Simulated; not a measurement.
TiPbO3 (cubic perovskite, Pm-3m) under volume change, the unnamed program at the HSE06 level (PAW), scaled uniformly.

```tsv
V (Å³/atom)	E − E(relaxed) (meV/atom)	P (GPa)
10.986	71.4	22.89
11.349	29.9	13.99
11.711	7.1	6.43
12.073	0.0	-0.01
12.435	6.4	-5.48
12.797	24.2	-10.14
13.160	51.7	-14.10
```

Q: What does a third-order Birch–Murnaghan fit give for V₀, B₀ and B′?

A: V₀ = 12.07 Å³/atom, B₀ = 198 GPa, B′ = 4.4.

This is a known high-temperature phase of the composition, computed here at zero temperature. The HSE06 relaxation kept the symmetry of its start; its stability against distortions is not shown here. The run is not spin-polarised. Spin–orbit coupling is left out wherever it is not named.

Potentials: the earlier of the program's two PAW sets. The files were generated under PBE; for other functionals the program regenerates the frozen cores, and for LDA and PBEsol the local potential too.
